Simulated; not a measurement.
Input, command and steps of a relaxation.

```yaml
crystal:
  lattice:
    - [4.0394575083, 0.0, 0.0]
    - [-2.0197287541, 3.4982728198, 0.0]
    - [0.0, 0.0, 4.2632282212]
  atoms:
    - { symbol: Li, position: [0.0, 0.0, 0.5] }
    - { symbol: Li, position: [0.3333333333, 0.6666666667, 0.0] }
    - { symbol: Li, position: [0.6666666667, 0.3333333333, 0.0] }
    - { symbol: Cu, position: [0.0, 0.0, 0.0] }
basis:
  ecutwfc: 420
kpoints:
  mp_grid: { grid: [6, 6, 4] }
hamiltonian:
  xc: pbe
scf:
  occupations: { method: gaussian, width: 0.1 }
  lower_state_search: "off"
output:
  forces: true
  stress: true
  eigenvalues: true
relax:
  adjacent_minimum: "off"
  f_tol: 0.04
  max_steps: 70
  cell: { stress_tol: 0.4 }
```

```bash
dft run input.yaml --threads 1 --pin off --max-ram 2560MiB --backend cpu --events-out ev --progress --plain --runs-dir out
```

The calculation used DFT PBE, scalar-relativistic, plane waves, PAW.

Of 8 frames 7 are shown, positions in Å and forces in eV/Å; the SCF threshold varies from step to step. Steps run on the plane waves of an earlier cell, with a Pulay correction in the pressure. The basis is chosen afresh for the last frame, the zero of the energies, and at times for earlier ones too; energy and pressure step there, also at an unchanged geometry. Here that happened at step 5 (-8 meV/atom, 0.9 GPa); the frames before carry an error of that size.

```xyz
4
Lattice="4.0395 0.0000 0.0000 -2.0197 3.4983 0.0000 0.0000 0.0000 4.2632" Properties=species:S:1:pos:R:3:forces:R:3 pbc="T T T" step=1 free_energy_over_end_meV_per_atom=207.35 pressure_GPa=12.75
Li    0.0000    0.0000    2.1316    0.0000    0.0000    0.0000
Li    0.0000    2.3322    0.0000    0.0000    0.0000    0.0000
Li    2.0197    1.1661    0.0000    0.0000    0.0000    0.0000
Cu    0.0000    0.0000    0.0000    0.0000    0.0000    0.0000
4
Lattice="4.2250 0.0000 0.0000 -2.1125 3.6590 0.0000 0.0000 0.0000 4.4109" Properties=species:S:1:pos:R:3:forces:R:3 pbc="T T T" step=2 free_energy_over_end_meV_per_atom=88.48 pressure_GPa=6.82
Li    0.0000    0.0000    2.2055    0.0000    0.0000    0.0000
Li    0.0000    2.4393    0.0000    0.0000    0.0000    0.0000
Li    2.1125    1.2197    0.0000    0.0000    0.0000    0.0000
Cu    0.0000    0.0000    0.0000    0.0000    0.0000    0.0000
4
Lattice="4.3968 0.0000 0.0000 -2.1984 3.8078 0.0000 0.0000 0.0000 4.6187" Properties=species:S:1:pos:R:3:forces:R:3 pbc="T T T" step=3 free_energy_over_end_meV_per_atom=24.16 pressure_GPa=2.46
Li    0.0000    0.0000    2.3093    0.0000    0.0000    0.0000
Li    0.0000    2.5385    0.0000    0.0000    0.0000    0.0000
Li    2.1984    1.2693    0.0000    0.0000    0.0000    0.0000
Cu    0.0000    0.0000    0.0000    0.0000    0.0000    0.0000
4
Lattice="4.4981 0.0000 0.0000 -2.2491 3.8955 0.0000 0.0000 0.0000 4.7817" Properties=species:S:1:pos:R:3:forces:R:3 pbc="T T T" step=4 free_energy_over_end_meV_per_atom=11.32 pressure_GPa=0.05
Li    0.0000    0.0000    2.3909    0.0000    0.0000    0.0000
Li    0.0000    2.5970    0.0000    0.0000    0.0000    0.0000
Li    2.2491    1.2985    0.0000    0.0000    0.0000    0.0000
Cu    0.0000    0.0000    0.0000    0.0000    0.0000    0.0000
4
Lattice="4.4981 0.0000 0.0000 -2.2491 3.8955 0.0000 0.0000 0.0000 4.7817" Properties=species:S:1:pos:R:3:forces:R:3 pbc="T T T" step=5 free_energy_over_end_meV_per_atom=3.32 pressure_GPa=0.93
Li    0.0000    0.0000    2.3909    0.0000    0.0000    0.0000
Li    0.0000    2.5970    0.0000    0.0000    0.0000    0.0000
Li    2.2491    1.2985    0.0000    0.0000    0.0000    0.0000
Cu    0.0000    0.0000    0.0000    0.0000    0.0000    0.0000
4
Lattice="4.5363 0.0000 0.0000 -2.2681 3.9285 0.0000 0.0000 0.0000 4.8568" Properties=species:S:1:pos:R:3:forces:R:3 pbc="T T T" step=6 free_energy_over_end_meV_per_atom=0.51 pressure_GPa=0.33
Li    0.0000    0.0000    2.4284    0.0000    0.0000    0.0000
Li    0.0000    2.6190    0.0000    0.0000    0.0000    0.0000
Li    2.2681    1.3095    0.0000    0.0000    0.0000    0.0000
Cu    0.0000    0.0000    0.0000    0.0000    0.0000    0.0000
4
Lattice="4.5496 0.0000 0.0000 -2.2748 3.9401 0.0000 0.0000 0.0000 4.9096" Properties=species:S:1:pos:R:3:forces:R:3 pbc="T T T" step=8 free_energy_over_end_meV_per_atom=0.00 pressure_GPa=0.04
Li    0.0000    0.0000    2.4548    0.0000    0.0000    0.0000
Li    0.0000    2.6267    0.0000    0.0000    0.0000    0.0000
Li    2.2748    1.3134    0.0000    0.0000    0.0000    0.0000
Cu    0.0000    0.0000    0.0000    0.0000    0.0000    0.0000
```

The start puts this composition into another compound's structure type, which needn't suit it. At the end the space group is P6/mmm (tolerance 0.05 Å).

It took 19 s on 1 thread of Arm Neoverse V1 (shared host), peak memory 0.35 GiB.

The k mesh is coarse.